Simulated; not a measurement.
Gd2In in space group P6_3/mmc (No. 194; In on 2c, Gd on 2d, Gd on 2a), r²SCAN (plane waves, PAW), all energies at zero smearing, with the estimated change up to a 700 eV cutoff added, with one set of potentials and settings (totals compare only within such a set). Cell of 6 atoms (2 In, 4 Gd): -48611.494 eV.

```
element                                reference phase  E (eV/atom)
-------  ---------------------------------------------  -----------
In                         I4/mmm, 1 atoms in the cell   -5611.8204
Gd       P6_3/mmc, 2 atoms in the cell, spin-polarised   -9346.2400
```

Formation energy per atom, worked out: (-48611.494 − 2×(-5611.8204) − 4×(-9346.2400))/6 = -0.482 eV/atom (-47 kJ per mol of atoms), at 0 K, without zero-point energy or fitted corrections.

The workflow started from an entry of the Crystallography Open Database (COD). Whether it is the stable phase at ambient conditions was not checked. Symmetry was held in the r²SCAN relaxation; its stability against distortions is not shown here. Magnetic state: ferromagnetic, the only order run, not a proven ground state. The 4f shell is in the valence, and the state reached may lie above the lowest one. Other orbital occupations within this spin state were not tried. No Hubbard U is applied. The references are the lowest solids computed at this level, not always the standard phases. Scalar-relativistic: spin–orbit coupling is off unless named, which matters more the heavier the elements.

Potentials: the later of the program's two PAW sets.
